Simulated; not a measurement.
EuAgAs:
```
CELL_PARAMETERS angstrom
      4.51513     0.00000     0.00000
     -2.25757     3.91022     0.00000
      0.00000     0.00000     8.04324
ATOMIC_POSITIONS crystal
  Eu 0.00000 0.00000 0.00000
  Eu 0.00000 0.00000 0.50000
  As 0.33333 0.66667 0.25000
  As 0.66667 0.33333 0.75000
  Ag 0.33333 0.66667 0.75000
  Ag 0.66667 0.33333 0.25000
```
Starting moments (μB, in the order of the atoms Eu Eu As As Ag Ag): 7.1 7.1 -0.1 -0.1 0.0 0.0.

Relaxed with r²SCAN. Special points in fractions of this cell's reciprocal vectors: Γ (0.000, 0.000, 0.000); M (0.500, 0.000, 0.000); K (0.333, 0.333, 0.000); A (0.000, 0.000, 0.500); L (0.500, 0.000, 0.500); H (0.333, 0.333, 0.500).

**Question.** List the band energies nearest the Fermi level at these points for DFT-r²SCAN with PAW potentials.

**Answer.** In eV from the Fermi level; about four levels below and three above (degenerate sets whole), none deeper than 8.9 eV; points with the same levels are listed once.

```csv
k,below,above
Γ ↑,-0.32 -0.32 -0.30 -0.30 -0.25,0.01 0.45 0.45
M ↑,-0.28 -0.24 -0.24 -0.18,0.35 2.52 3.03
K ↑,-0.31 -0.31 -0.31 -0.28 -0.26,1.43 1.43 2.10 2.10
A ↑,-0.12 -0.12 -0.12 -0.12,0.55 0.55 2.01 2.01 2.01 2.01
L ↑,-0.26 -0.26 -0.25 -0.25,0.20 0.20 1.77 1.77
H ↑,-0.30 -0.30 -0.27 -0.27,0.60 0.60 3.04 3.04
Γ ↓,-1.21 -1.21 -0.30 -0.30,0.15 0.73 1.39
M ↓,-2.89 -2.19 -2.12 -2.01,0.29 0.91 2.67
K ↓,-4.31 -2.94 -1.98 -1.98,1.95 1.95 2.48 2.48
A ↓,-0.82 -0.82 -0.82 -0.82,0.74 0.74 2.63 2.63 2.63 2.63
L ↓,-2.55 -2.55 -1.75 -1.75,0.71 0.71 2.02 2.02
H ↓,-3.64 -3.64 -1.72 -1.72,1.08 1.08 3.32 3.32
```

Space group P6_3/mmc. The workflow started from an entry of the Crystallography Open Database (COD). Whether it is the stable phase at ambient conditions was not checked. The cell was relaxed with r²SCAN under the symmetry of its start; whether a distortion lowers the energy is not shown. Spin order of the final state: ferromagnetic, chosen from 2 collinear starts compared on coarse meshes (ties went to the first, and starts can fall back to one state), not a proven ground state. Caveat: open 4f shells can settle in a state that is not the lowest. Other orbital occupations within this spin state were not tried. No Hubbard U is applied. Spin–orbit coupling is left out wherever it is not named.

Potentials: the later of the program's two PAW sets.
